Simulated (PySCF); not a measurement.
**F4V (SMILES [F][V]([F])([F])[F], multiplicity 2): values from several kinds of calculation**

**Molecular properties.** Dipole moment: 0.00 D (PBE/def2-TZVP, PySCF) [1]. Dipole moment: 0.00 D (PBE/def2-TZVP, PySCF) [2]. Dipole moment: 0.00 D (PBE0/def2-TZVP, PySCF) [2]. Mean static polarisability: 32.1 bohr³ (PBE/def2-TZVP, PySCF) [2]. Mean static polarisability: 31.7 bohr³ (PBE/def2-TZVP, PySCF) [1]. Mean static polarisability: 30.0 bohr³ (PBE0/def2-TZVP, PySCF) [2].

[1] gas phase, geometry PBE0-D3(BJ)/def2-SVP (a symmetric D2d structure that is not a minimum at that level). [2] gas phase, geometry B3LYP-D3(BJ)/def2-SVP.

Each value carries the errors of the level beside it; levels differ from row to row.
